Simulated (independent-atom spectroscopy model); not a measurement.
X-ray reflectivity of Nb / SrTiO₃

Model calculation of the specular X-ray reflectivity by Parratt recursion with Névot-Croce roughness and Henke factors; no beam divergence or background; θ is the grazing angle of incidence, not 2θ. Photon energy 6930.3 eV; layers from the top.

```csv
layer,density (g/cm³),thickness (nm),roughness of its top (nm)
Nb,7.69,9.77,0.54
SrTiO₃,5.12,substrate,0.23
```

(θ (°), log₁₀ R): (0.100, -0.02), (0.150, -0.03), (0.200, -0.04), (0.250, -0.05), (0.300, -0.07), (0.350, -0.11), (0.400, -0.25), (0.450, -0.45), (0.500, -0.71), (0.550, -1.05), (0.600, -1.48), (0.650, -1.95), (0.700, -2.22), (0.750, -2.19), (0.800, -2.12), (0.850, -2.13), (0.900, -2.21), (0.950, -2.36), (1.000, -2.59), (1.050, -2.89), (1.100, -3.23), (1.150, -3.44), (1.200, -3.37), (1.250, -3.23), (1.300, -3.15), (1.350, -3.15), (1.400, -3.22), (1.450, -3.36), (1.500, -3.58), (1.550, -3.90), (1.600, -4.30), (1.650, -4.53), (1.700, -4.33), (1.750, -4.10), (1.800, -3.98), (1.850, -3.95), (1.900, -4.00), (1.950, -4.12), (2.000, -4.33), (2.050, -4.66), (2.100, -5.19), (2.150, -5.80), (2.200, -5.33), (2.250, -4.93), (2.300, -4.74), (2.350, -4.67), (2.400, -4.68), (2.450, -4.78), (2.500, -4.96), (2.550, -5.27)

The reflectivity stays below one half from 0.45° on. Away from its ends the grid shows 4 minima deeper than 0.02 in log₁₀ R, and log₁₀ R is -5.3 at 2.55°.
